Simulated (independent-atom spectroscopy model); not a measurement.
**LaC₂: calculated X-ray and electron spectroscopy data**

Density 5.32 g/cm³ (from a cell in the Crystallography Open Database); formula mass 163 g/mol; mass fractions La 85.3 %, C 14.7 %.

**X-ray optical constants.** Computed refractive index n = 1 − δ + iβ (Henke tables, independent atoms, no near-edge structure). The attenuation length counts photoabsorption alone, and no critical angle is given where β exceeds 0.3 δ.

| hν (eV) | δ | β | attenuation length (μm) | critical angle (°) |
| --- | --- | --- | --- | --- |
| 183.3 | 1.545e-02 | 1.348e-03 | 0.399 | 10.1 |
| 651 | 1.163e-03 | 3.325e-04 | 0.456 | 2.76 |
| 676.8 | 1.055e-03 | 2.974e-04 | 0.490 | 2.63 |
| 929.7 | 6.004e-04 | 4.842e-04 | 0.219 | – |
| 2280 | 1.653e-04 | 3.784e-05 | 1.14 | 1.04 |
| 3790 | 6.000e-05 | 6.681e-06 | 3.90 | 0.628 |
| 4970 | 3.326e-05 | 2.479e-06 | 8.01 | 0.467 |
| 6403.8 | 2.064e-05 | 4.606e-06 | 3.34 | 0.368 |
| 6930.3 | 1.844e-05 | 3.492e-06 | 4.08 | 0.348 |
| 9251.7 | 1.088e-05 | 1.236e-06 | 8.63 | 0.267 |

The total electron density is 1.36 per Å³.

**Electron mean free paths.** Computed with TPP-2M (inelastic) and free-atom Dirac partial waves (elastic, transport); the effective attenuation length for overlayers is L = λ(1 − 0.738 ω) with albedo ω = λ/(λ + λ_tr). The TPP-2M gap parameter is set to 0, which shortens the paths if the solid is an insulator. Both formulas are extrapolated above 2 keV.

TPP-2M valence count per formula unit: 17; free-electron plasmon energy 21.5 eV.

| energy (eV) | inelastic λ (nm) | elastic (nm) | transport (nm) | albedo | attenuation length (nm) |
| --- | --- | --- | --- | --- | --- |
| 100 | 0.499 | 0.264 | 1.06 | 0.320 | 0.381 |
| 353 | 0.930 | 0.545 | 2.51 | 0.271 | 0.745 |
| 700 | 1.49 | 0.791 | 4.73 | 0.240 | 1.23 |
| 2000 | 3.35 | 1.49 | 16.6 | 0.168 | 2.93 |
| 3000 | 4.64 | 1.91 | 28.6 | 0.140 | 4.16 |
| 4060 | 5.95 | 2.33 | 43.8 | 0.120 | 5.42 |
| 8000 | 10.5 | 3.64 | 118 | 0.082 | 9.85 |
| 10000 | 12.7 | 4.22 | 164 | 0.072 | 12.0 |

**X-ray fluorescence.** Calculated with the Sherman equation for a thick sample under monochromatic light: primary fluorescence only, ideal detector. Only a fixed set of main lines is modelled (Kα, Kβ; from Sc Lℓ, Lη, Lα, Lβ1-4,6,15, Lγ1-3; from Gd Mα and Mβ, which are rough), and Siegbahn partners within 80 eV are merged at their weighted mean. Lines under 1 keV or 0.3 % are left out.

Conditions: 59.54 keV photons, incidence 30°, take-off 60° from the surface.

| energy (keV) | assignment | relative intensity | depth (μm) |
| --- | --- | --- | --- |
| 4.649 | La Lα1,2 | 0.87 | 5.8 |
| 5.042 | La Lβ1 | 0.55 | 7.0 |
| 33.034 | La Kα2 | 53.8 | 79 |
| 33.442 | La Kα1 | 100.0 | 80 |
| 37.720 | La Kβ3 | 11.1 | 88 |
| 37.801 | La Kβ1 | 21.6 | 88 |
| 38.728 | La Kβ2 | 7.2 | 90 |

The depth is the 1/e sampling depth of each line in this geometry.
